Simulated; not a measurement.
In r²SCAN (plane waves, PAW), ScPdN₂ in the trigonal phase (R-3m; Sc on 3b, Pd on 3a, N on 6c) relaxes to a = 3.257 Å, c = 17.830 Å. Sc has 6 nearest neighbours from 2.17 Å (octahedral); Pd has 2 nearest neighbours from 1.89 Å (linear). Its formation energy from the elements is -0.21 eV/atom, with no fitted shifts.

Electronic character: metallic (no gap). Gap from r²SCAN with spin–orbit coupling: none (metallic).

An equation-of-state fit gives a bulk modulus of 123 GPa. Bader charges are Sc +1.91, Pd +0.58, N -1.25 e.

The start of the workflow was typed in or built on a structure type; neither database checked (COD, Materials Project) lists it. Its standing as an ambient phase is unchecked. The r²SCAN relaxation kept the symmetry of its start; whether a distortion lowers the energy is not shown. No spin polarisation was allowed. With an odd number of electrons in the cell and no spin polarisation, the count alone makes it a metal. The references are the lowest solids computed at this level, not always the standard phases (solids in place of the gases). Spin–orbit coupling is left out wherever it is not named.

Potentials: the earlier of the program's two PAW sets. The files were generated under PBE; for other functionals the program regenerates the frozen cores, and for LDA and PBEsol the local potential too.
